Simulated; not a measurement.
Input:

Input:
```yaml
crystal:
  lattice:
    - [1.3834877114, 0.7987570026, 13.8623095585]
    - [-1.3834877114, 0.7987570026, 13.8623095585]
    - [0.0, -1.5975140052, 13.8623095585]
  atoms:
    - { symbol: Pt, position: [0.8608757347, 0.8608757347, 0.8608757347] }
    - { symbol: Pt, position: [0.5826283771, 0.5826283771, 0.5826283771] }
    - { symbol: Pt, position: [0.3050973576, 0.3050973576, 0.3050973576] }
    - { symbol: Pt, position: [0.6949026424, 0.6949026424, 0.6949026424] }
    - { symbol: Pt, position: [0.4173716229, 0.4173716229, 0.4173716229] }
    - { symbol: Pt, position: [0.1391242653, 0.1391242653, 0.1391242653] }
kpoints:
  mp_grid: { grid: [17, 17, 17] }
  band_path:
    path:
      - [[0.0, 0.0, 0.0], [0.5, 0.5, 0.5], [0.8311198976, 0.1688801024, 0.5]]  # Γ-T-H_2
      - [[0.5, -0.1688801024, 0.1688801024], [0.5, 0.0, 0.0], [0.0, 0.0, 0.0], [0.3344400512, -0.3344400512, 0.0]]  # H_0-L-Γ-S_0
      - [[0.6655599488, 0.0, 0.3344400512], [0.5, 0.0, 0.5], [0.0, 0.0, 0.0]]  # S_2-F-Γ
    npoints: 16
hamiltonian:
  xc: r2scan
  pseudopotentials: { paw: { folder: ./paw }, kind: paw }
scf:
  n_extra_bands: 12
  convergence: { dr2_threshold: 0.0000000001 }
  occupations: { method: gaussian, width: 0.1 }
checkpoint: { write: metal.run }
output:
  forces: true
  stress: true
  eigenvalues: true
  cutoff_correction: 700 eV
  dos:
    e_range: [-15.0, 12.0]
    de: 0.05
    nscf_kmesh: { grid: [26, 26, 26] }
    projected: { site_lists: { cell: [Pt] } }
```

Output (shortened):

```
basis.fft_grid_basis auto: the FFT boxes are laid along the combinations [[1, 0, -1], [0, 1, -1], [0, 0, 1]] of the cell's own vectors, 2.767, 2.767 and 13.954 …
Pseudopotential: Pt, paw, valence charge 18
Functional definition: r2SCAN
Crystal: 6 atoms, lattice volume = 91.913 Å³
Basis set: ecut = 500 eV, 2289 PW (Γ), FFT grids on a1−a3, a2−a3, a3, exchange–correlation on 96×96×432 points (64 copies of the dense FFT grid, shifted against one another)
Bands: 66, of which v1, the nominal top of the filled ones, is band 54 counted from 1 (53 counted from 0)
Symmetry: 12 space group operations
Space group: R-3m (ITA 166), of the structure as read, at distance tolerance 4.5e-5 Å
k-points: 489 of 4913
SCF iter   1: F=—  HF=-75230.203396 eV  |F-HF|=—  |Δ(HF+E_count)|=         —  Δρ=6.66e-2  dr2=3.99e0  dr2_τ=2.16e-1  ethr=3.10e-3  ⟨swp⟩=5.7  Hψ=102746  notcnv=0  defer=470
preconditioner: auto → Kerker (q_TF=auto, 2.803 Å⁻¹)
SCF iter   2: F=—  HF=-75229.337001 eV  |F-HF|=—  |Δ(HF+E_count)|=   8.66e-1  Δρ=3.24e-2  dr2=9.30e-1  dr2_τ=9.23e-2  ethr=3.10e-3  ⟨swp⟩=3.0  Hψ=55521  notcnv=0  defer=2381
SCF iter   3: F=—  HF=-75229.419442 eV  |F-HF|=—  |Δ(HF+E_count)|=   8.24e-2  Δρ=1.75e-2  dr2=1.90e0  dr2_τ=5.96e-2  ethr=8.61e-4  ⟨swp⟩=2.0  Hψ=46286  notcnv=0  defer=2381
SCF iter   4: F=—  HF=-75229.407599 eV  |F-HF|=—  |Δ(HF+E_count)|=   1.18e-2  Δρ=6.52e-3  dr2=4.37e-2  dr2_τ=2.33e-3  ethr=8.61e-4  ⟨swp⟩=1.1  Hψ=29942  notcnv=0  defer=2381
SCF iter   5: F=—  HF=-75229.420990 eV  |F-HF|=—  |Δ(HF+E_count)|=   1.34e-2  Δρ=1.32e-3  dr2=1.42e-3  dr2_τ=1.77e-4  ethr=4.04e-5  ⟨swp⟩=2.2  Hψ=44739  notcnv=0  defer=2378
SCF iter   6: F=—  HF=-75229.421432 eV  |F-HF|=—  |Δ(HF+E_count)|=   4.42e-4  Δρ=4.87e-4  dr2=4.71e-4  dr2_τ=4.41e-5  ethr=1.32e-6  ⟨swp⟩=2.9  Hψ=63776  notcnv=0  defer=2378
SCF iter   7: F=—  HF=-75229.421463 eV  |F-HF|=—  |Δ(HF+E_count)|=   3.03e-5  Δρ=2.90e-4  dr2=1.16e-4  dr2_τ=1.09e-5  ethr=4.36e-7  ⟨swp⟩=1.0  Hψ=30124  notcnv=0  defer=2378
SCF iter   8: F=—  HF=-75229.421468 eV  |F-HF|=—  |Δ(HF+E_count)|=   4.89e-6  Δρ=6.18e-5  dr2=9.60e-6  dr2_τ=2.40e-7  ethr=1.07e-7  ⟨swp⟩=2.0  Hψ=43156  notcnv=0  defer=2378
SCF iter  13: F=-75229.421467 eV  HF=-75229.421467 eV  |F-HF|=1.46e-11  |Δ(HF+E_count)|=  1.02e-10  Δρ=1.83e-7  dr2=2.30e-11  dr2_τ=1.06e-11  ethr=1.00e-12  ⟨swp⟩=9.2  Hψ=133708  notcnv=0
SCF 1 converged in 13 iterations: F = -75229.421467 eV  dr2 = 2.30e-11
NSCF: frozen V_eff on 115 k-points
NSCF: frozen V_eff on 1652 k-points
WARN: pass on a band path, mesh or list of k-points …
SCF converged after 13 iterations
Free energy (F): -75229.421467 eV
Harris-Foulkes:  -75229.421467 eV  (|F-HF|=1.46e-11)
Internal energy: -75229.371641 eV  (E = F + TS)
E sigma→0 (E₀):  -75229.396554 eV
Entropy (-TS):   -0.049827 eV (-8.304 meV/atom)
Estimated correction to a cutoff of 700 eV: -0.011890 eV
Fermi energy:    22.635933 eV
--- Per-component energies (eV) ---
  E_band       = -927.259313
  E_kinetic    = 3585.484643
  E_local      = -8710.565714  (includes V_loc(G=0)·N_el)
  E_nonlocal   = 1232.960084
  E_hartree    = 3316.107608
  E_xc         = -1322.005269
  E_vxc        = -1800.205896  (∫ρ·V_xc dr)
  E_paw        = -57058.902545  (= ΣΔE_a)
  E_vpaw       = -1986.169570  (= ΣTr[D̂ρ^β])
  E_aug_tail   = 0.004425  (compensation charges beyond the density's cutoff)
  E_vtau       = 119.017437  (kinetic-family band-sum trace: ∫τ·v_τ [+ j·A + Jᵃ·Aᵃ] dr)
  E_ewald      = -16271.065170
  E_core_change = -1.389702  (= ΣΔE_core)
  E_smearing   = -0.049827  (= −TS)
  E_closure    = 0.000000  (closes the sum)
  Σ components = -75229.421467   (vs F -75229.421467, Δ=0.00e0)
  [band-id]    e_kinetic+e_local+e_nonlocal+2·e_hartree+e_vxc+e_vpaw+e_augmentation_tail+e_vtau = -927.259376   (vs E_band -927.259313, Δ=-6.31e-5)
--- Forces (eV/Å), atoms counted from 1 ---
  atom   1  Pt     0.00000000     0.00000000     0.00002598
  atom   2  Pt     0.00000000     0.00000000    -0.00003118
  atom   3  Pt     0.00000000     0.00000000    -0.00008265
  atom   4  Pt     0.00000000     0.00000000     0.00008265
  atom   5  Pt     0.00000000     0.00000000     0.00003118
  atom   6  Pt     0.00000000     0.00000000    -0.00002598
  max |Σ_I F_I| component: 4.05e-18 eV/Å
--- Stress (GPa, compression-positive) ---
       -0.000142       0.000000       0.000000
        0.000000      -0.000142       0.000000
        0.000000       0.000000       0.000995
  P = ⅓ Tr σ = 0.0002 GPa (0.002 kbar)
--- Band table (eV; the first three rows and the last of 489) ---
  k-point 0: bands = ["-77.9649", "-77.9484", "-77.9069", "-77.9061", "-77.8636", "-77.8507", "-31.6958", "-31.5627", "-31.5260", "-31.3383", "-31.3348", "-31.3348", "-31.3171", "-31.3063", "-31.3063", "-31.2770", "-31.2770", "-31.2694", "-31.2694", …
  k-point 1: bands = ["-77.9638", "-77.9476", "-77.9060", "-77.9052", "-77.8626", "-77.8499", "-31.6911", "-31.5612", "-31.5236", "-31.3482", "-31.3436", "-31.3387", "-31.3282", "-31.3114", "-31.3098", "-31.2875", "-31.2802", "-31.2800", "-31.2727", …
  k-point 2: bands = ["-77.9608", "-77.9453", "-77.9035", "-77.9028", "-77.8599", "-77.8478", "-31.6776", "-31.5576", "-31.5183", "-31.3846", "-31.3738", "-31.3535", "-31.3501", "-31.3342", "-31.3198", "-31.3158", "-31.3045", "-31.2894", "-31.2822", …
  k-point 488: bands = ["-77.9638", "-77.9476", "-77.9057", "-77.9055", "-77.8626", "-77.8499", "-31.6859", "-31.5960", "-31.4406", "-31.4360", "-31.3471", "-31.3387", "-31.3179", "-31.3100", "-31.2880", "-31.2840", "-31.2786", "-31.2743", "-31.2691", …
```

Cost: about 16 core-minutes (a rough figure) on shared cores.

The start of the workflow was typed in or built on a structure type; neither database checked (COD, Materials Project) lists it. It is not the phase usual at ambient conditions (space group No. 225). The cell was relaxed with r²SCAN under the symmetry of its start; whether a distortion lowers the energy is not shown. The run is not spin-polarised. Scalar-relativistic: spin–orbit coupling is off unless named, which matters more the heavier the elements.

Potentials: the earlier of the program's two PAW sets. The files were generated under PBE; for other functionals the program regenerates the frozen cores, and for LDA and PBEsol the local potential too.

The program is a plane-wave DFT code.
